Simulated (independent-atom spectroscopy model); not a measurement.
X-ray reflectivity of Pd / Ga₂O₃ / SrTiO₃

Model calculation of the specular X-ray reflectivity by Parratt recursion with Névot-Croce roughness and Henke factors; no beam divergence or background; θ is the grazing angle of incidence, not 2θ. Photon energy 6930.3 eV; layers from the top.

```
 layer  density (g/cm³)  thickness (nm)  roughness of its top (nm)
    Pd            10.94            5.85                        0.8
 Ga₂O₃             5.11            5.26                       0.45
SrTiO₃             5.12       substrate                       0.97
```

```csv
θ (°),log₁₀ R
0.1,-0.02
0.15,-0.03
0.2,-0.04
0.25,-0.06
0.3,-0.08
0.35,-0.12
0.4,-0.25
0.45,-0.37
0.5,-0.50
0.55,-0.63
0.6,-0.79
0.65,-0.97
0.7,-1.17
0.75,-1.40
0.8,-1.68
0.85,-1.99
0.9,-2.37
0.95,-2.84
1,-3.40
1.05,-3.58
1.1,-3.31
1.15,-3.10
1.2,-2.99
1.25,-2.95
1.3,-2.95
1.35,-2.99
1.4,-3.06
1.45,-3.16
1.5,-3.30
1.55,-3.47
1.6,-3.68
1.65,-3.94
1.7,-4.26
1.75,-4.68
1.8,-5.19
1.85,-5.34
1.9,-5.04
1.95,-4.79
2,-4.65
2.05,-4.58
2.1,-4.55
2.15,-4.57
2.2,-4.61
2.25,-4.68
2.3,-4.77
2.35,-4.88
2.4,-5.01
2.45,-5.16
2.5,-5.31
2.55,-5.46
2.6,-5.60
2.65,-5.69
2.7,-5.75
2.75,-5.79
2.8,-5.80
2.85,-5.82
2.9,-5.85
2.95,-5.88
3,-5.93
3.05,-5.98
```

The reflectivity stays below one half from 0.45° on. Away from its ends the grid shows 2 minima deeper than 0.02 in log₁₀ R, and log₁₀ R is -6.0 at 3.05°.
